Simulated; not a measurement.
# MoS2 with fluorine replacing S: do the settings matter for the field gradients?

This input was run with an electronic-structure code:

```yaml
crystal:
  lattice:
    - [9.507, 0.0, 0.0]
    - [-4.7535, 8.2333035138, 0.0]
    - [0.0, 0.0, 12.324]
  atoms:
    - { symbol: Mo, position: [0.1111111111, 0.2222222222, 0.25] }
    - { symbol: Mo, position: [0.1111111111, 0.5555555556, 0.25] }
    - { symbol: Mo, position: [0.1111111111, 0.8888888889, 0.25] }
    - { symbol: Mo, position: [0.4444444444, 0.2222222222, 0.25] }
    - { symbol: Mo, position: [0.4444444444, 0.5555555556, 0.25] }
    - { symbol: Mo, position: [0.4444444444, 0.8888888889, 0.25] }
    - { symbol: Mo, position: [0.7777777778, 0.2222222222, 0.25] }
    - { symbol: Mo, position: [0.7777777778, 0.5555555556, 0.25] }
    - { symbol: Mo, position: [0.7777777778, 0.8888888889, 0.25] }
    - { symbol: Mo, position: [0.2222222222, 0.1111111111, 0.75] }
    - { symbol: Mo, position: [0.2222222222, 0.4444444444, 0.75] }
    - { symbol: Mo, position: [0.2222222222, 0.7777777778, 0.75] }
    - { symbol: Mo, position: [0.5555555556, 0.1111111111, 0.75] }
    - { symbol: Mo, position: [0.5555555556, 0.4444444444, 0.75] }
    - { symbol: Mo, position: [0.5555555556, 0.7777777778, 0.75] }
    - { symbol: Mo, position: [0.8888888889, 0.1111111111, 0.75] }
    - { symbol: Mo, position: [0.8888888889, 0.4444444444, 0.75] }
    - { symbol: Mo, position: [0.8888888889, 0.7777777778, 0.75] }
    - { symbol: F, position: [0.1111111111, 0.2222222222, 0.623] }
    - { symbol: S, position: [0.1111111111, 0.5555555556, 0.623] }
    - { symbol: S, position: [0.1111111111, 0.8888888889, 0.623] }
    - { symbol: S, position: [0.4444444444, 0.2222222222, 0.623] }
    - { symbol: S, position: [0.4444444444, 0.5555555556, 0.623] }
    - { symbol: S, position: [0.4444444444, 0.8888888889, 0.623] }
    - { symbol: S, position: [0.7777777778, 0.2222222222, 0.623] }
    - { symbol: S, position: [0.7777777778, 0.5555555556, 0.623] }
    - { symbol: S, position: [0.7777777778, 0.8888888889, 0.623] }
    - { symbol: S, position: [0.2222222222, 0.1111111111, 0.123] }
    - { symbol: S, position: [0.2222222222, 0.4444444444, 0.123] }
    - { symbol: S, position: [0.2222222222, 0.7777777778, 0.123] }
    - { symbol: S, position: [0.5555555556, 0.1111111111, 0.123] }
    - { symbol: S, position: [0.5555555556, 0.4444444444, 0.123] }
    - { symbol: S, position: [0.5555555556, 0.7777777778, 0.123] }
    - { symbol: S, position: [0.8888888889, 0.1111111111, 0.123] }
    - { symbol: S, position: [0.8888888889, 0.4444444444, 0.123] }
    - { symbol: S, position: [0.8888888889, 0.7777777778, 0.123] }
    - { symbol: S, position: [0.1111111111, 0.2222222222, 0.877] }
    - { symbol: S, position: [0.1111111111, 0.5555555556, 0.877] }
    - { symbol: S, position: [0.1111111111, 0.8888888889, 0.877] }
    - { symbol: S, position: [0.4444444444, 0.2222222222, 0.877] }
    - { symbol: S, position: [0.4444444444, 0.5555555556, 0.877] }
    - { symbol: S, position: [0.4444444444, 0.8888888889, 0.877] }
    - { symbol: S, position: [0.7777777778, 0.2222222222, 0.877] }
    - { symbol: S, position: [0.7777777778, 0.5555555556, 0.877] }
    - { symbol: S, position: [0.7777777778, 0.8888888889, 0.877] }
    - { symbol: S, position: [0.2222222222, 0.1111111111, 0.377] }
    - { symbol: S, position: [0.2222222222, 0.4444444444, 0.377] }
    - { symbol: S, position: [0.2222222222, 0.7777777778, 0.377] }
    - { symbol: S, position: [0.5555555556, 0.1111111111, 0.377] }
    - { symbol: S, position: [0.5555555556, 0.4444444444, 0.377] }
    - { symbol: S, position: [0.5555555556, 0.7777777778, 0.377] }
    - { symbol: S, position: [0.8888888889, 0.1111111111, 0.377] }
    - { symbol: S, position: [0.8888888889, 0.4444444444, 0.377] }
    - { symbol: S, position: [0.8888888889, 0.7777777778, 0.377] }
total_charge: 1
kpoints:
  mp_grid: { grid: [3, 3, 2] }
scf:
  occupations: { method: gaussian, width: 1.0 }
  max_iter: 80
hamiltonian:
  xc: pbe
  pseudopotentials: { kind: paw }
output:
  forces: true
  stress: true
  populations: true
  efg:
    quadrupole_moments_barn: { Mo: -0.022, S: -0.0694 }
    contact_densities: true
```

```sh
dft run input.yaml --threads 4 --pin off --max-ram 8192MiB --backend cpu --events-out ev --progress --plain --runs-dir out
```

It converged. Of its output the block on the nuclei alone is shown, without the SCF iterations, energies, forces and stress (one atom of each set, the first 14 sets):

```
--- PAW observables at the nuclei: V_zz in 10²¹ V/m², potentials from the cell's mean, atoms counted from 1 ---
  atom   1  Mo V_zz =    -7.370105   η = 0.0000   by run symmetry: allowed   C_q = +3.9206 MHz
            electrostatic potential = -6350.931022 V   contact ρ = 595254.639264 e/Å³
  atom   2  Mo V_zz =    -7.398223   η = 0.0033   by run symmetry: allowed   C_q = +3.9355 MHz
            electrostatic potential = -6350.931463 V   contact ρ = 595254.586552 e/Å³
  atom   6  Mo V_zz =    -7.352894   η = 0.0000   by run symmetry: allowed   C_q = +3.9114 MHz
            electrostatic potential = -6350.930295 V   contact ρ = 595254.547668 e/Å³
  atom   8  Mo V_zz =    -7.335215   η = 0.0000   by run symmetry: allowed   C_q = +3.9020 MHz
            electrostatic potential = -6350.930459 V   contact ρ = 595254.556967 e/Å³
  atom  10  Mo V_zz =   +10.339755   η = 0.8808   by run symmetry: allowed   C_q = -5.5003 MHz
            electrostatic potential = -6350.737336 V   contact ρ = 595250.951645 e/Å³
  atom  12  Mo V_zz =    -7.171966   η = 0.0312   by run symmetry: allowed   C_q = +3.8152 MHz
            electrostatic potential = -6350.905174 V   contact ρ = 595254.300864 e/Å³
  atom  14  Mo V_zz =    -7.549960   η = 0.0527   by run symmetry: allowed   C_q = +4.0163 MHz
            electrostatic potential = -6350.898232 V   contact ρ = 595254.711125 e/Å³
  atom  19  F  V_zz =    +1.081063   η = 0.0000   by run symmetry: allowed
            electrostatic potential = -741.754619 V   contact ρ = 3130.296145 e/Å³
  atom  20  S  V_zz =    -4.191194   η = 0.4106   by run symmetry: allowed   C_q = +7.0332 MHz
            electrostatic potential = -1636.456034 V   contact ρ = 19771.542505 e/Å³
  atom  24  S  V_zz =    -4.875083   η = 0.0000   by run symmetry: allowed   C_q = +8.1808 MHz
            electrostatic potential = -1636.442380 V   contact ρ = 19771.618060 e/Å³
  atom  26  S  V_zz =    -4.997601   η = 0.0000   by run symmetry: allowed   C_q = +8.3864 MHz
            electrostatic potential = -1636.441020 V   contact ρ = 19771.684345 e/Å³
  atom  28  S  V_zz =    -4.871663   η = 0.0012   by run symmetry: allowed   C_q = +8.1751 MHz
            electrostatic potential = -1636.476122 V   contact ρ = 19771.556213 e/Å³
  atom  30  S  V_zz =    -4.854419   η = 0.0029   by run symmetry: allowed   C_q = +8.1461 MHz
            electrostatic potential = -1636.476715 V   contact ρ = 19771.566556 e/Å³
  atom  32  S  V_zz =    -4.824910   η = 0.0075   by run symmetry: allowed   C_q = +8.0966 MHz
            electrostatic potential = -1636.474478 V   contact ρ = 19771.553353 e/Å³
```

Question: Can these gradients be trusted, and how do they compare with a run on standard settings?

Answer: No. Against the standard input the change is `scf.occupations`: {method: fermi_dirac, width: 0.01} → {method: gaussian, width: 1.0}; `scf.max_iter`: not typed → 80. A site carries the number of its first atom; V_zz in 10²¹ V/m².

```json
{"site": "Mo6", "atom": "6", "V_zz standard": "-7.35", "η standard": "0.00", "V_zz here": "-7.35", "η here": "0.00"}
{"site": "Mo10", "atom": "10", "V_zz standard": "12.68", "η standard": "0.92", "V_zz here": "10.34", "η here": "0.88"}
{"site": "Mo12", "atom": "12", "V_zz standard": "-7.47", "η standard": "0.19", "V_zz here": "-7.17", "η here": "0.03"}
{"site": "Mo14", "atom": "14", "V_zz standard": "-8.22", "η standard": "0.02", "V_zz here": "-7.55", "η here": "0.05"}
{"site": "F", "atom": "19", "V_zz standard": "1.65", "η standard": "0.00", "V_zz here": "1.08", "η here": "0.00"}
{"site": "S20", "atom": "20", "V_zz standard": "-4.57", "η standard": "0.28", "V_zz here": "-4.19", "η here": "0.41"}
{"site": "S26", "atom": "26", "V_zz standard": "-5.48", "η standard": "0.00", "V_zz here": "-5.00", "η here": "0.00"}
{"site": "S37", "atom": "37", "V_zz standard": "-4.54", "η standard": "0.00", "V_zz here": "-4.12", "η here": "0.00"}
{"site": "S38", "atom": "38", "V_zz standard": "-5.97", "η standard": "0.42", "V_zz here": "-5.25", "η here": "0.33"}
{"site": "S42", "atom": "42", "V_zz standard": "-5.25", "η standard": "0.00", "V_zz here": "-4.69", "η here": "0.00"}
{"site": "S44", "atom": "44", "V_zz standard": "-5.37", "η standard": "0.00", "V_zz here": "-4.90", "η here": "0.00"}
{"site": "S50", "atom": "50", "V_zz standard": "-5.02", "η standard": "0.01", "V_zz here": "-4.85", "η here": "0.01"}
```

The largest change of V_zz is on Mo10, from 12.68 to 10.34. In per cent, |V_zz| changes by -18 to 0 on Mo, -34 on F, -12 to -3 on S (all sites that start above 0.5). Where |V_zz| stays above 0.1, η moves most on Mo12, from 0.19 to 0.03. The table leaves out 9 of the 21 sites, with |V_zz| up to 7.46; their tensors move by 0.43 at most along any direction. The statements above cover all sites. SCF iterations: 14 and 9. The changed input holds a smearing of electronvolts, so its numbers aren't properties of the crystal.

On the reference run: The defect repeats with the cell of 54 atoms, so it feels its images: sites between two images don't show the values beside a lone defect, and zeros or small values of η there can come from the images' arrangement. Mo and S carry a gradient in the pure host already, so the values there aren't the defect's effect alone. A uniform background compensates the cell's charge. Without spin–orbit coupling (the program notes it for Mo) the gradients can shift by some per cent, and by up to a factor of two, as the program warns. The neighbours have not yet relaxed around the defect (largest force 2.1 eV/Å), so a real crystal will differ.

Of two timed runs behind this (inputs of 54 atoms), the shorter took 1.9 min of wall time and the longer 2.1 min, on 4 threads of Arm Neoverse V1. The machines were shared, and the program was a development build.
